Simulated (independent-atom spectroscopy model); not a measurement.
Model calculation of the angle-resolved photoelectron peak ratio of a uniform film on a substrate, with effective attenuation lengths from TPP-2M inelastic mean free paths (nominal band gaps) corrected for elastic scattering by the single-scattering albedo, Dirac-Hartree-Slater cross sections, magic-angle geometry in the dipole approximation. Angles are from the surface normal. Film TiO₂ (4.14 g/cm³) on Si (2.33 g/cm³), photon energy 1486.7 eV, peaks O 1s (film) and Si 2s (substrate).

Attenuation lengths: 1.75 nm for the film peak in the film, 2.34 nm for the substrate peak in the film and 2.75 nm in the substrate.

Question: The model is R = R∞·[1 − exp(−d/(L_f cos θ))]/exp(−d/(L_s cos θ)), with L_f and L_s the lengths of the film and substrate peaks in the film, and R∞ = 2.423 the ratio of the two bulk signals. How thick is the film?

```
emission angle (°)  film/substrate ratio
                 0                  2.22
                10                  2.26
                20                  2.39
                30                  2.65
                40                  3.11
                45                  3.46
                50                  3.94
                55                  4.64
```

Answer: d = 1.3 nm. At normal emission 1 − exp(−d/L_f) = 0.524 and exp(−d/L_s) = 0.573, which gives R ≈ 2.22.
